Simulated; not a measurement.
ZrS$_{2}$ (CdI2 type)

```yaml
crystal:
  lattice:
    - [3.63482, 0.00000, 0.00000]
    - [-1.81741, 3.14785, 0.00000]
    - [0.00000, 0.00000, 5.71966]
  atoms:
    - { symbol: Zr, position: [0.00000, 0.00000, 0.00000] }
    - { symbol: S, position: [0.33333, 0.66667, 0.25534] }
    - { symbol: S, position: [0.66667, 0.33333, 0.74466] }
```

In each cell atom 3 (S, nearest neighbour Zr at 2.557 Å; its periodic images, 3.6 Å or more away, move with it) moves by s·(0.000, 0.000, 1.000) (along Cartesian z), the rest being held.

All values below come from PBE-D3(BJ) (plane waves to 420 eV, PAW, scalar-relativistic). k mesh 8×8×5 (Γ-centred), Fermi-Dirac smearing 0.05 eV. Energies are smeared free energies. As the smearing reaches across the gap at some points, energies and forces of such displacements shift with the k mesh and the smearing. ZrS2 is run without spin polarisation. ZrS2 was relaxed with its symmetry unable to fall. ΔE is measured from the undisplaced structure. The last digit holds for this mesh only.

| s (Å) | ΔE (meV/cell) |
|---|---|
| -0.770 | 2177.8 |
| -0.616 | 1504.2 |
| -0.462 | 904.8 |
| -0.308 | 425.2 |
| -0.154 | 111.4 |
| 0.000 | 0.0 |
| 0.154 | 117.9 |
| 0.308 | 480.7 |
| 0.462 | 1089.0 |
| 0.616 | 1923.2 |
| 0.770 | 2937.6 |

What force constant k = d²E/ds² at s = 0 does the table give?

9.7 eV/Å². It is the second difference of the nearest points, corrected with the next pair.

With k = 9.71 eV/Å² from the forces, is the well harmonic out to s = 0.770 Å?

½ks² = 2878 meV/cell against the computed 2938 meV/cell, so the well is close to harmonic there.

(For displaced atoms, the force is minus the slope of the energy, and its curvature is a force constant, which sets phonon frequencies.)
